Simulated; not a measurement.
Relaxed SiSe2 (SiS2 type, space group Ibam):

```xyz
6
Lattice="-3.1507 4.6508 2.9278 3.1507 -4.6508 2.9278 3.1507 4.6508 -2.9278" Properties=species:S:1:pos:R:3 pbc="T T T"
Se     1.8579     3.4575     2.9278
Se     1.2928    -1.1933     2.9278
Se     1.8579     5.8441     0.0000
Se     1.2928     1.1933     0.0000
Si     0.0000     0.0000     4.3917
Si     0.0000     0.0000     1.4639
```

In this cell atom 6 (Si, nearest neighbour Se at 2.289 Å; its periodic images, 5.9 Å or more away, move with it) is moved by s along Cartesian [111], unit vector (0.577, 0.577, 0.577); all other atoms and the cell stay fixed.

Level of theory: PBEsol (plane waves to 420 eV, PAW, scalar-relativistic). k mesh 6×6×6 (Γ-centred), Fermi-Dirac smearing 0.05 eV. The energy includes the smearing's −TS. SiSe2 was relaxed with its symmetry unable to fall. ΔE is measured from the undisplaced structure.

```
s (Å)   ΔE (meV/cell)
------  -------------
-0.460           2670
-0.368           1510
-0.276            757
-0.184            301
-0.092             68
0.000               0
0.092              56
0.184             202
0.276             412
0.368             661
0.460             929
```

Task: What force constant k = d²E/ds² at s = 0 does the table give?

Result: 15 eV/Å². It is the second difference of the nearest points, corrected with the next pair.

Task: With k = 14.51 eV/Å² from the forces, is the well harmonic out to s = 0.460 Å?

Result: ½ks² = 1535 meV/cell against the computed 929 meV/cell, so the well is softer than harmonic there.

(A displaced cell: forces are minus the slopes of the energy, force constants its curvatures, and phonons follow from these.)
